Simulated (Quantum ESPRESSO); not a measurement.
```xyz
8
Lattice="0.0000 3.8545 3.8545 3.8545 0.0000 3.8545 3.8545 3.8545 0.0000" Properties=species:S:1:pos:R:3 pbc="T T T"
Na     3.8545     3.8545     3.8545
P      0.0000     0.0000     0.0000
F      3.8545     3.8545     6.0945
F      3.8545     3.8545     1.6145
F      6.0945     3.8545     3.8545
F      1.6145     3.8545     3.8545
F      3.8545     6.0945     3.8545
F      3.8545     1.6145     3.8545
```
The cell comes from the Materials Project (a computed structure). It is NaPF6 in Fm-3m; whether this form has been observed was not checked. Stability against distortions was not tested. Forces on the atoms reach 0.61 eV/Å at this level.

With PBE (a modified build of Quantum ESPRESSO; gradients by PAW reconstruction on its ground state; JTH PAW datasets, 30 Ha):

```csv
quantity,PBE
Vzz F (a.u.),2.056
```

Cores are frozen. Against all-electron runs on small test molecules, this scheme's |Vzz| missed by −6 to +4 % (−29 % in KF) on F.

**Question.** What does the LDA, on its own JTH datasets and the same geometry, give?

**Answer.** 
| quantity | LDA | LDA − PBE |
|---|---|---|
| Vzz F (a.u.) | 2.037 | -0.018 |

As single numbers, gradients under 0.02 a.u. lie near what cutoff and mesh leave (some 0.003 a.u. in our sweeps).
